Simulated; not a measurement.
According to PBEsol in a plane-wave PAW code, Sb$_{2}$W in the orthorhombic phase (Cmc2_1; W on 4a, Sb on 4a, Sb on 4a) relaxes to a = 3.360 Å, b = 12.834 Å, c = 5.945 Å. Against the elements it lies at 310 meV/atom, with no fitted shifts.

Electronic character: metallic (no gap).

The start of the workflow was typed in or built on a structure type; neither database checked (COD, Materials Project) lists it. Whether it is the stable phase at ambient conditions was not checked. The PBEsol relaxation kept the symmetry of its start; its stability against distortions is not shown here. The run is not spin-polarised. The volume moved by -21 % from the start of the relaxation. Its formation energy is positive at this level, so the cell may be metastable or incomplete. The references are the lowest solids computed at this level, not always the standard phases. Spin–orbit coupling is left out wherever it is not named.

Potentials: the earlier of the program's two PAW sets. The files were generated under PBE; for other functionals the program regenerates the frozen cores, and for LDA and PBEsol the local potential too.
